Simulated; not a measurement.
Monolayer SnSe2 (1T, P-3m1 in the vacuum cell, 3 atoms) under equal strain ε along x and y, atoms relaxed, DFT-r²SCAN+D4 with PAW potentials. Strained cells keep size and symmetry, so buckling is not allowed; words on stability below refer to the unstrained layer.

```json
[
 {"ε (%)": "-4", "tension xx (N/m)": "?", "gap on the k-mesh (eV)": "?"},
 {"ε (%)": "-2", "tension xx (N/m)": "-1.91", "gap on the k-mesh (eV)": "1.04"},
 {"ε (%)": "0", "tension xx (N/m)": "0.01", "gap on the k-mesh (eV)": "1.13"},
 {"ε (%)": "2", "tension xx (N/m)": "1.57", "gap on the k-mesh (eV)": "1.19"},
 {"ε (%)": "4", "tension xx (N/m)": "2.84", "gap on the k-mesh (eV)": "1.24"}
]
```

Question: Fit the shown tensions and predict the withheld one.

Answer: A parabola gives σ = 0.00 + 87.2ε + (-406)ε² N/m, whose slope estimates C11 + C12. At ε = -0.04 that is -4.14 N/m. The run itself gave -4.24 N/m.

Question: Do the same for the gap, with a straight line.

Answer: E_g = 1.12 + (3.30)ε eV gives 0.99 eV. The run gave 0.92 eV, so a line does not hold over the range.

A layer that has been made, often on a substrate. Symmetry was held in the r²SCAN+D4 relaxation; its stability against distortions is not shown here. Scalar-relativistic: spin–orbit coupling is off unless named, which matters more the heavier the elements.

Potentials: the later of the program's two PAW sets.
